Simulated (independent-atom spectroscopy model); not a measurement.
## CeO₂: X-ray fluorescence

Material: CeO₂, density 7.22 g/cm³ (nominal value). Calculated with the Sherman equation for a thick sample under monochromatic light: primary fluorescence only, ideal detector. Only a fixed set of main lines is modelled (Kα, Kβ; from Sc Lℓ, Lη, Lα, Lβ1-4,6,15, Lγ1-3; from Gd Mα and Mβ, which are rough), and Siegbahn partners within 80 eV are merged at their weighted mean. Lines under 1 keV or 0.3 % are left out.

Conditions: 59.54 keV photons, incidence 90°, take-off 30° from the surface.

| energy (keV) | assignment | relative intensity | depth (μm) |
| --- | --- | --- | --- |
| 4.838 | Ce Lα1,2 | 0.51 | 2.7 |
| 5.263 | Ce Lβ1 | 0.33 | 3.3 |
| 34.279 | Ce Kα2 | 53.5 | 67 |
| 34.720 | Ce Kα1 | 100.0 | 68 |
| 39.170 | Ce Kβ3 | 12.2 | 82 |
| 39.258 | Ce Kβ1 | 23.7 | 82 |
| 40.230 | Ce Kβ2 | 8.1 | 85 |

The depth is the 1/e sampling depth of each line in this geometry.

No peak is listed for O: its lines are not excited, lie outside the range or fall under the cut.
